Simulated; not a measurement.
Level of theory: DFT PBE, scalar-relativistic, plane waves, PAW. The final run on the 12-atom cell used 420 eV, a Γ-centred 6×6×4 mesh, 0.02 eV smearing and no spin polarisation.

The zero of energy is the elements' standard structures at the same level (O₂ as a molecule); no fitted shifts are applied.

Q: Propose a candidate for a monoclinic semiconductor made of O, Ti and Zr, with a gap near 2.8 eV, a formation energy near −3.31 eV/atom and about 14 Å³ per atom, in a cell of 12 atoms. Its symmetry should be C2 (No. 5).

A: Zr3TiO8, space group C2 (No. 5). Zr on a site of symmetry 2 is surrounded by 6 O at 2.07–2.17 Å; Zr on a site of symmetry 1 is surrounded by 6 O at 2.06–2.18 Å and 2 Ti at 3.12–3.30 Å; around Ti lie 2 O at 1.86 Å, 2 O at 1.98 Å, 2 O at 2.21 Å and 4 Zr at 3.12–3.30 Å; around O on its first site lie 3 Zr at 2.07–2.17 Å; 3 more sites not described.

```yaml
crystal:
  lattice:
    - [2.82413, -2.83011, 0.00000]
    - [2.82413, 2.83011, 0.00000]
    - [-0.05646, 0.00000, 10.45488]
  atoms:
    - { symbol: Zr, position: [0.74533, 0.25467, 0.00000] }
    - { symbol: Zr, position: [0.74924, 0.75909, 0.26067] }
    - { symbol: Zr, position: [0.24091, 0.25076, 0.73933] }
    - { symbol: Ti, position: [0.28858, 0.71142, 0.50000] }
    - { symbol: O, position: [0.74740, 0.25715, 0.20781] }
    - { symbol: O, position: [0.24965, 0.75176, 0.68816] }
    - { symbol: O, position: [0.74378, 0.74228, 0.46691] }
    - { symbol: O, position: [0.24570, 0.25456, 0.94775] }
    - { symbol: O, position: [0.24824, 0.75035, 0.31184] }
    - { symbol: O, position: [0.74285, 0.25260, 0.79219] }
    - { symbol: O, position: [0.74544, 0.75430, 0.05225] }
    - { symbol: O, position: [0.25772, 0.25622, 0.53309] }
```

| Property | Result |
| --- | --- |
| Volume per atom | 13.93 Å³ |
| Density | 4.47 g/cm³ |
| Formation energy | −3.308 eV/atom |
| Gap on the 6×6×4 mesh of the 12-atom cell | 2.83 eV |

It was reached by relaxing an invented guess, and it needn't be the stable form of this composition. Other answers may fit too; this one was computed.

Kohn–Sham gaps at this level usually fall short of measured ones. 

Wall time of the runs with 12 atoms in the input, where recorded: PBE single point, 4.3 s; PBE cell relaxation, 3 min. They ran on 4 threads of Arm Neoverse V2. Launch command: `dft run input.yaml --threads 4 --pin off --max-ram 8192MiB --backend cpu --events-out ev --progress --plain --runs-dir out`. Each time covers all that its run computed. The hosts were shared with other jobs. The program was a development build.
